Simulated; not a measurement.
## BiPO4: reading a single point

```
Bi P O
1.0
     4.83925    0.00000    0.00000
     0.00000    7.00104    0.00000
    -0.51253    0.00000    4.64246
Bi P O
2 2 8
Cartesian
  0.6072 0.0000 0.8124
  3.7196 3.5005 3.8300
  1.3336 3.5005 1.5088
  2.9931 0.0000 3.1337
  1.0006 2.3243 0.5803
  3.3261 5.8249 4.0622
  0.3909 4.6767 1.1931
  3.9358 1.1762 3.4493
  2.7949 3.9276 1.2906
  1.5318 0.4271 3.3519
  1.1238 3.0735 2.9712
  3.2030 6.5740 1.6713
```

The numbers come from plane-wave PAW DFT: PBE, no spin polarisation, 420 eV, 5×4×6 Γ-centred k points, fermi-dirac occupations (width 0.1 eV). Nothing was relaxed.

(1) Is it stable against the elements?

(2) Is there a gap, and of what kind?

(3) What does the stress say?

(4) Where is the largest force?

(5) Which element gives electrons and which takes them?

Origin: a database entry at a rescaled volume. Caveats: no spin-orbit coupling, which can shift this gap by tenths of an eV; atoms or cell far from equilibrium; the mesh misses a band edge that the path finds.

Results:

(1) -1.74 eV an atom against the elements' usual phases (free molecules for gases, crystals otherwise, with no correction for O₂ or N₂), so it is bound against them; other compounds may still compete. Relaxing would lower it.

(2) The gap is 2.78 eV, indirect (the least direct gap found is 3.10 eV).

(3) The pressure is 8.1 GPa (compression positive), so with the atoms held at these fractions the cell would first expand; the forces are large, so a full relaxation may end otherwise. The principal stresses 3.3, 9.6, 11.4 GPa differ, so its shape would change too.

(4) The largest is on P3 (and as large on other atoms): 1.87 eV/Å, components (1.59, 0.21, 0.96). It makes 125° with the line to a nearest neighbour, O5 at 1.54 Å.

(5) Bader charges in e: Bi +2.04, P +3.75, O -1.45. In the mean P gives up most and O takes most.

Cost: the run behind this (12 atoms in its input) took 2 min of wall time on one thread (processor not recorded). The program was a development build.
